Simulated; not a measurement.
A relaxation computed with an electronic-structure code, from input to last step.

```yaml
crystal:
  lattice:
    - [-1.7534109202, 1.7534109202, 4.3013361636]
    - [1.7534109202, -1.7534109202, 4.3013361636]
    - [1.7534109202, 1.7534109202, -4.3013361636]
  atoms:
    - { symbol: Na, position: [0.665, 0.665, 0.0] }
    - { symbol: Na, position: [0.335, 0.335, 0.0] }
    - { symbol: Ir, position: [0.0, 0.0, 0.0] }
basis:
  ecutwfc: 420
kpoints:
  mp_grid: { grid: [8, 8, 8] }
hamiltonian:
  xc: pbe
scf:
  occupations: { method: gaussian, width: 0.1 }
  lower_state_search: "off"
output:
  forces: true
  stress: true
  eigenvalues: true
relax:
  adjacent_minimum: "off"
  f_tol: 0.04
  max_steps: 70
  cell: { stress_tol: 0.4 }
```

```bash
dft run input.yaml --threads 1 --pin off --max-ram 2560MiB --backend cpu --events-out ev --progress --plain --runs-dir out
```

All numbers below come from an electronic-structure code, DFT PBE, scalar-relativistic, plane waves, PAW.

Of 28 frames 10 are shown, positions in Å and forces in eV/Å; the SCF threshold varies from step to step. Steps run on the plane waves of an earlier cell, with a Pulay correction in the pressure. The basis is chosen afresh for the last frame, the zero of the energies, and at times for earlier ones too; energy and pressure step there, also at an unchanged geometry. Here that happened at steps 7 (-9 meV/atom, 0.8 GPa), 17 (-47 meV/atom, 3.3 GPa), 25 (-8 meV/atom, 0.8 GPa); the frames before carry an error of that size.

```xyz
3
Lattice="-1.7534 1.7534 4.3013 1.7534 -1.7534 4.3013 1.7534 1.7534 -4.3013" Properties=species:S:1:pos:R:3:forces:R:3 pbc="T T T" step=1 free_energy_over_end_meV_per_atom=377.19 pressure_GPa=5.97
Na    0.0000    0.0000    5.7208    0.0000    0.0000    0.0066
Na    0.0000    0.0000    2.8819    0.0000    0.0000   -0.0066
Ir    0.0000    0.0000    0.0000    0.0000    0.0000    0.0000
3
Lattice="-1.7194 1.7194 4.9379 1.7194 -1.7194 4.9379 1.7194 1.7194 -4.9379" Properties=species:S:1:pos:R:3:forces:R:3 pbc="T T T" step=4 free_energy_over_end_meV_per_atom=292.54 pressure_GPa=0.00
Na    0.0000    0.0000    6.4999    0.0000    0.0000   -0.0001
Na    0.0000    0.0000    3.3758    0.0000    0.0000    0.0001
Ir    0.0000    0.0000    0.0000    0.0000    0.0000    0.0000
3
Lattice="-1.6840 1.6840 5.1196 1.6840 -1.6840 5.1196 1.6840 1.6840 -5.1196" Properties=species:S:1:pos:R:3:forces:R:3 pbc="T T T" step=7 free_energy_over_end_meV_per_atom=280.46 pressure_GPa=0.68
Na    0.0000    0.0000    6.7232    0.0000    0.0000    0.0034
Na    0.0000    0.0000    3.5160    0.0000    0.0000   -0.0034
Ir    0.0000    0.0000    0.0000    0.0000    0.0000    0.0000
3
Lattice="-1.5935 1.5935 5.7518 1.5935 -1.5935 5.7518 1.5935 1.5935 -5.7518" Properties=species:S:1:pos:R:3:forces:R:3 pbc="T T T" step=10 free_energy_over_end_meV_per_atom=244.34 pressure_GPa=1.26
Na    0.0000    0.0000    7.4851    0.0000    0.0000    0.0507
Na    0.0000    0.0000    4.0186    0.0000    0.0000   -0.0507
Ir    0.0000    0.0000    0.0000    0.0000    0.0000    0.0000
3
Lattice="-1.4929 1.4929 6.3876 1.4929 -1.4929 6.3876 1.4929 1.4929 -6.3876" Properties=species:S:1:pos:R:3:forces:R:3 pbc="T T T" step=13 free_energy_over_end_meV_per_atom=200.26 pressure_GPa=0.07
Na    0.0000    0.0000    8.3339    0.0000    0.0000   -0.1044
Na    0.0000    0.0000    4.4413    0.0000    0.0000    0.1044
Ir    0.0000    0.0000    0.0000    0.0000    0.0000    0.0000
3
Lattice="-1.4575 1.4575 6.5665 1.4575 -1.4575 6.5665 1.4575 1.4575 -6.5665" Properties=species:S:1:pos:R:3:forces:R:3 pbc="T T T" step=16 free_energy_over_end_meV_per_atom=194.07 pressure_GPa=-0.06
Na    0.0000    0.0000    8.5648    0.0000    0.0000   -0.0292
Na    0.0000    0.0000    4.5681    0.0000    0.0000    0.0292
Ir    0.0000    0.0000    0.0000    0.0000    0.0000    0.0000
3
Lattice="-1.4349 1.4349 6.8313 1.4349 -1.4349 6.8313 1.4349 1.4349 -6.8313" Properties=species:S:1:pos:R:3:forces:R:3 pbc="T T T" step=19 free_energy_over_end_meV_per_atom=103.56 pressure_GPa=2.72
Na    0.0000    0.0000    8.8974    0.0000    0.0000   -0.0222
Na    0.0000    0.0000    4.7652    0.0000    0.0000    0.0222
Ir    0.0000    0.0000    0.0000    0.0000    0.0000    0.0000
3
Lattice="-1.3885 1.3885 7.4656 1.3885 -1.3885 7.4656 1.3885 1.3885 -7.4656" Properties=species:S:1:pos:R:3:forces:R:3 pbc="T T T" step=22 free_energy_over_end_meV_per_atom=23.44 pressure_GPa=1.10
Na    0.0000    0.0000    9.7068    0.0000    0.0000   -0.0795
Na    0.0000    0.0000    5.2245    0.0000    0.0000    0.0795
Ir    0.0000    0.0000    0.0000    0.0000    0.0000    0.0000
3
Lattice="-1.3769 1.3769 7.7940 1.3769 -1.3769 7.7940 1.3769 1.3769 -7.7940" Properties=species:S:1:pos:R:3:forces:R:3 pbc="T T T" step=25 free_energy_over_end_meV_per_atom=3.05 pressure_GPa=0.78
Na    0.0000    0.0000   10.0804    0.0000    0.0000   -0.0034
Na    0.0000    0.0000    5.5075    0.0000    0.0000    0.0034
Ir    0.0000    0.0000    0.0000    0.0000    0.0000    0.0000
3
Lattice="-1.3764 1.3764 8.0066 1.3764 -1.3764 8.0066 1.3764 1.3764 -8.0066" Properties=species:S:1:pos:R:3:forces:R:3 pbc="T T T" step=28 free_energy_over_end_meV_per_atom=0.00 pressure_GPa=-0.03
Na    0.0000    0.0000   10.3193    0.0000    0.0000    0.0027
Na    0.0000    0.0000    5.6939    0.0000    0.0000   -0.0027
Ir    0.0000    0.0000    0.0000    0.0000    0.0000    0.0000
```

The start puts this composition into another compound's structure type, which needn't suit it. At the end the space group is I4/mmm (tolerance 0.05 Å).

It took 110 s on 1 thread of Arm Neoverse V1, on a shared host, peak memory 0.36 GiB.

The k mesh is coarse. Spin–orbit coupling is left out, which can shift energies with elements as heavy as these.